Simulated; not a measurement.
The start is a generated trial cell of Cs in the fcc structure type. A full variable-cell relaxation at zero pressure is run with PBE (plane waves to 420 eV, PAW, scalar-relativistic). The first steps use a coarse 8×8×8 k-mesh.

The start:
```
CELL_PARAMETERS angstrom
      0.00000     3.81126     3.81126
      3.81126     0.00000     3.81126
      3.81126     3.81126     0.00000
ATOMIC_POSITIONS crystal
  Cs 0.00000 0.00000 0.00000
```

Question: How much energy is released per atom?

Answer: Under 0.01 eV/atom.

Question: How does the volume change?

Answer: +5.3 %, from 110.72 to 116.61 Å³/atom.

The space group stays Fm-3m (No. 225) (the run could not lower it); the end is fcc (Cu type), with 1 atom in the primitive cell. Final values are on a 11×11×11 k-mesh of the relaxed cell. No spin polarisation in the result.

The run could not lose the symmetry of its start.

The relaxed structure has the type that Cs is known to take under pressure; here it was relaxed at zero pressure, from a generated start.
